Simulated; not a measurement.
The relaxed structure here is a generated cell of GaSb: the first start was made by placing the elements on the sites of a structure type, and the end was not matched to a known phase here, so it may be hypothetical. Known forms of GaSb include space group No. 216.

One stationary structure of GaSb. Calculation: r2SCAN (plane waves to 500 eV, PAW, scalar-relativistic).

```
CELL_PARAMETERS angstrom
      4.36376     0.00000     0.00000
     -2.18188     3.77913     0.00000
      0.00000     0.00000     9.51089
ATOMIC_POSITIONS crystal
  Ga 0.50000 0.00000 0.50000
  Ga 0.00000 0.50000 0.16667
  Ga 0.50000 0.50000 0.83333
  Sb 0.50000 0.00000 0.00000
  Sb 0.00000 0.50000 0.66667
  Sb 0.50000 0.50000 0.33333
```

Question: Find the space group and the Wyckoff positions (tolerance 0.01 Å).

Answer: Space group P6₂22 (No. 180); a = b = 4.3638 Å, c = 9.5109 Å, α = β = 90.00°, γ = 120.00°

| atom | site | symmetry | x | y | z |
|---|---|---|---|---|---|
| Ga | 3d | 222 | 0.5000 | 0.0000 | 0.5000 |
| Sb | 3c | 222 | 0.5000 | 0.0000 | 0.0000 |

Question: Give the shortest distances between elements (the closest pairs, up to four, under 3.6 Å).

Answer: Ga–Sb 2.70 Å.

| Item | Result |
|---|---|
| Volume per atom | 26.14 Å³ |
| Band gap | zero (metallic) |
| Density of states at the Fermi level | about 0.039 states/eV/atom (0.05 eV Fermi–Dirac broadening, 12×12×5 k-mesh) |

No spin polarisation in the result.

The run could not lose the symmetry of its start; a randomly shaken copy of 12 atoms returns to this structure.
